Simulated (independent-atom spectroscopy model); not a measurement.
## NbTlTeO₆: microprobe k-ratios

Material: NbTlTeO₆, density 6.035 g/cm³ (from a DFT-relaxed cell). k-ratios are calculated against notional pure-element standards by Monte Carlo with 8000 tracks; absorption is included, secondary fluorescence is not, and H to Be give no line. Absorption of lines under 1 keV comes from tables that are poor there, so their k-ratios are uncertain by tens of per cent; lines near an edge of the matrix are ill-defined too.

Beam 10 keV at normal incidence, take-off angle 52.5°.

```
 line  mass share (%)  k-ratio  k / mass fraction  escaping fraction  mean depth (nm)
Nb Lα            17.8    0.175               0.98               0.90              140
Tl Mα            39.2    0.328               0.84               0.91              140
Te Lα            24.5    0.212               0.87               0.93              120
 O Kα            18.4    0.137               0.74               0.45              170
```

Run: 0.40 s of CPU time on 1 thread of Intel(R) Xeon(R) Processor @ 2.60GHz (shared host), peak memory 0.87 GiB. The time includes the standards where they had not yet been cached.
